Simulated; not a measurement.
MoF$_{3}$ in space group R-3c (No. 167; Mo on 6b, F on 18e) at seven volumes, plane-wave PAW PBEsol, shape and atoms relaxed at each. One row is withheld.

```json
[
 {"V (Å³/atom)": "13.759", "P (GPa)": "1.22", "gap on the k-mesh (eV)": "1.45"},
 {"V (Å³/atom)": "14.212", "P (GPa)": "0.69", "gap on the k-mesh (eV)": "1.48"},
 {"V (Å³/atom)": "14.666", "P (GPa)": "0.32", "gap on the k-mesh (eV)": "1.51"},
 {"V (Å³/atom)": "15.120", "P (GPa)": "0.00", "gap on the k-mesh (eV)": "1.54"},
 {"V (Å³/atom)": "15.573", "P (GPa)": "-0.28", "gap on the k-mesh (eV)": "1.56"},
 {"V (Å³/atom)": "16.027", "P (GPa)": "-0.52", "gap on the k-mesh (eV)": "1.58"},
 {"V (Å³/atom)": "16.480", "P (GPa)": "?", "gap on the k-mesh (eV)": "?"}
]
```

Task: Fit the shown pressures and predict the withheld one.

Result: P = (3/2)B₀(x^(7/2) − x^(5/2))[1 + (3/4)(B′ − 4)(x − 1)] with x = (V₀/V)^(2/3). Least squares on the six rows gives V₀ = 15.097 Å³/atom, B₀ = 10.1 GPa, B′ = 5.52. At V = 16.480, x = 0.9432 and P = -0.69 GPa. The run itself gave -0.76 GPa.

Task: Do the same for the gap.

Result: A parabola in y = ln(V/V₀) gives E_g = 1.54 + (0.8)y + (-1)y² eV; at y = 0.0877 that is 1.60 eV. The run gave 1.62 eV.

The first step of the workflow began from a Materials Project structure, measured or hypothetical; the Crystallography Open Database files this formula in space group No. 167, but the cells were not matched. Its standing as an ambient phase is unchecked. The PBEsol relaxation kept the symmetry of its start, as lowered by the spin order; whether a distortion lowers the energy is not shown. Spin order of the final state: antiferromagnetic, chosen from 5 collinear starts compared on coarse meshes (ties went to the first, and starts can fall back to one state), not a proven ground state. No Hubbard U is applied. Spin–orbit coupling is left out wherever it is not named.

Potentials: the later of the program's two PAW sets.
